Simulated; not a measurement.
BAs in space group P6_422 (No. 181; B on 3c, As on 3d), a = 3.429 Å, b = 3.429 Å, c = 7.403 Å, α = 90.00°, β = 90.00°, γ = 120.00°.

Relaxed with PBEsol.

Q: Give the optical modes at the zone centre with their infrared activity from DFPT, DFT-PBEsol with PAW potentials.

A: Transverse frequencies, without the LO–TO term; a row sums one degenerate level.

| ω (cm⁻¹) | degeneracy | IR ((D/Å)²/amu) | activity | symmetry |
|---|---|---|---|---|
| 170 | 1 | 0.00 | IR-inactive | B1 |
| 170 | 1 | 0.00 | IR-inactive | B2 |
| 174 | 2 | 0.20 | IR | E1 |
| 268 | 2 | 0.00 | IR-inactive | E2 |
| 419 | 1 | 0.00 | IR-inactive | B1 |
| 499 | 2 | 3.35 | IR | E1 |
| 615 | 1 | 0.74 | IR | A2 |
| 633 | 2 | 0.00 | IR-inactive | E2 |
| 660 | 2 | 0.17 | IR | E1 |
| 664 | 1 | 0.00 | IR-inactive | B2 |

Q: How high does the top mode go among those that the LO–TO term moves?

A: 503 cm⁻¹ for q along x, 503 cm⁻¹ for q along y.

The start of the workflow was typed in or built on a structure type; neither database checked (COD, Materials Project) lists it. It is not the phase usual at ambient conditions (space group No. 216). Symmetry was held in the PBEsol relaxation; of distortions, only those at the zone centre were tested. Its formation energy is positive at this level, so the cell may be metastable or incomplete.

Potentials: the earlier of the program's two PAW sets. The files were generated under PBE; for other functionals the program regenerates the frozen cores, and for LDA and PBEsol the local potential too.
